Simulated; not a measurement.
MgF₂ (rutile, P4_2/mnm) under volume change, the unnamed program at the r²SCAN level (PAW), shape and atoms relaxed at each volume.

```
V (Å³/atom)  E − E(relaxed) (meV/atom)  P (GPa)  gap on the k-mesh (eV)
-----------  -------------------------  -------  ----------------------
9.897                             34.1    12.14                    8.75
10.223                            14.3     7.42                    8.50
10.549                             3.4     3.41                    8.27
10.875                             0.0     0.00                    8.06
11.202                             3.0    -2.88                    7.86
11.528                            11.4    -5.32                    7.67
11.854                            24.4    -7.37                    7.49
```

What does a third-order Birch–Murnaghan fit give for V₀, B₀ and B′?

V₀ = 10.88 Å³/atom, B₀ = 104 GPa, B′ = 4.5.

How does the gap respond to pressure near equilibrium?

dE_g/d ln V ≈ -6.9 eV, so dE_g/dP = −(dE_g/d ln V)/B₀ ≈ 66 meV/GPa (for the gap sampled on this mesh).

The cell was relaxed with r²SCAN under the symmetry of its start.

Potentials: the earlier of the program's two PAW sets. The files were generated under PBE; for other functionals the program regenerates the frozen cores, and for LDA and PBEsol the local potential too.
